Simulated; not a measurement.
A starting guess for CdSe:

```yaml
crystal:
  lattice:
    - [4.35979, 0.00000, 0.00000]
    - [-2.17989, 3.77568, 0.00000]
    - [0.00000, 0.00000, 7.14032]
  atoms:
    - { symbol: Cd, position: [0.66667, 0.33333, 0.00000] }
    - { symbol: Cd, position: [0.33333, 0.66667, 0.50000] }
    - { symbol: Se, position: [0.66667, 0.33333, 0.62520] }
    - { symbol: Se, position: [0.33333, 0.66667, 0.12520] }
```

What pressure and largest force component does the unnamed program at the r²SCAN level (PAW) find here?

-0.9 GPa and 0.01 eV/Å.

Cell and atoms are relaxed under the start's symmetry. What changes?

The volume shrinks by 1.7 % and the energy changes by -1 meV/atom; space group P6_3mc. Structure at the end of this first relaxation, on a coarse k-mesh:
```yaml
crystal:
  lattice:
    - [4.34058, 0.00000, 0.00000]
    - [-2.17029, 3.75906, 0.00000]
    - [0.00000, 0.00000, 7.07923]
  atoms:
    - { symbol: Cd, position: [0.66667, 0.33333, 0.00051] }
    - { symbol: Cd, position: [0.33333, 0.66667, 0.50051] }
    - { symbol: Se, position: [0.66667, 0.33333, 0.62469] }
    - { symbol: Se, position: [0.33333, 0.66667, 0.12469] }
```

Symmetry was held in the r²SCAN relaxation.

Potentials: the later of the program's two PAW sets.
